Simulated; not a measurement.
Run, La3AlN

input.yaml

```yaml
crystal:
  lattice:
    - [4.85771636, 0.02579686, -0.04394291]
    - [0.02579686, 4.95314743, -0.02731667]
    - [-0.04394291, -0.02731667, 4.79939106]
  atoms:
    - { symbol: La, position: [0.511382, 0.486483, 0.000304] }
    - { symbol: La, position: [0.994841, 0.50086, 0.491463] }
    - { symbol: La, position: [0.492712, 0.009349, 0.498519] }
    - { symbol: "N", position: [0.497935, 0.509867, 0.508276] }
    - { symbol: Al, position: [0.016418, 0.993527, 0.003474] }
kpoints:
  mp_grid: { grid: [4, 4, 4], shift: [0.0, 0.5, 0.0] }
magnetization:
  spin_polarized: false
scf:
  occupations: { method: fermi_dirac }
  lower_state_search: "off"
  max_iter: 200
hamiltonian:
  pseudopotentials: { kind: paw }
  xc: r2scan
basis:
  ecutwfc: 500
  fft_grid_basis: typed
output:
  forces: true
  stress: true
  eigenvalues: true
  populations: true
  elf: true
  write_potential: true
  volumetric_format: npy
  dos:
    e_range: [-12, 8]
    de: 0.05
    projected: { site_lists: { Al: [Al], La: [La], "N": ["N"] } }
checkpoint:
  read: saved_state
```

The saved state is an earlier solution for the same cell, perhaps on another mesh. 

Output (shortened):

```
Free energy (F): -19723.0322 eV
Harris-Foulkes:  -19723.0322 eV  (|F-HF|=2.00e-9)
Internal energy: -19722.9592 eV  (E = F + TS)
E sigma→0 (E₀):  -19722.9957 eV
Entropy (-TS):   -0.0729 eV (-14.588 meV/atom)
Fermi energy:    12.3881 eV
--- Per-component energies (eV) ---
  E_band       = -58.1556
  E_kinetic    = 745.4444
  E_local      = -1343.9358  (includes V_loc(G=0)·N_el)
  E_nonlocal   = 339.0002
  E_hartree    = 493.5042
  E_xc         = -498.3716
  E_vxc        = -604.5249  (∫ρ·V_xc dr)
  E_paw        = -16915.8527  (= ΣΔE_a)
  E_vpaw       = -211.8785  (= ΣTr[D̂ρ^β])
  E_aug_tail   = 0.0000  (compensation charges beyond the density's cutoff)
  E_vtau       = 30.7296  (kinetic-family band-sum trace: ∫τ·v_τ [+ j·A + Jᵃ·Aᵃ] dr)
  E_ewald      = -2542.8638
  E_core_change = 0.1159  (= ΣΔE_core)
  E_smearing   = -0.0729  (= −TS)
--- Forces (eV/Å), atoms counted from 1 ---
  atom   1  La    -0.0872     0.3084     0.0908
  atom   2  La     0.3787     0.1785     0.1560
  atom   3  La     0.0781    -0.4454     0.1672
  atom   4  N     -0.1325    -0.0659    -0.2710
  atom   5  Al    -0.2371     0.0244    -0.1431
--- Stress (GPa, compression-positive) ---
       12.5744      -0.3738       0.8213
       -0.3738       9.8091       0.4909
        0.8213       0.4909      14.4487
  P = ⅓ Tr σ = 12.2774 GPa (122.774 kbar)
--- Löwdin populations: 5 sites ---
  site symbol       q [e]
     0     La     10.7272
     1     La     10.7157
     2     La     10.7017
     3      N      5.4943
     4     Al      3.2874
  spilling = 0.0018 (of n_electrons = 41.0000)
```

Total energies depend on the potentials used, so only differences within one code and one set of settings carry meaning.

Origin: a known structure type with other elements, at an estimated volume, so it need not be a known compound. Caveats: many states at the Fermi level without spin polarisation, so a magnetic state may lie lower; the k mesh is coarse if the cell is a metal; f levels without a U or exact exchange are poorly placed.

Run time: the run behind this (5 atoms in its input) needed 40 s (wall time) on one thread (processor not recorded). The program was a development build.
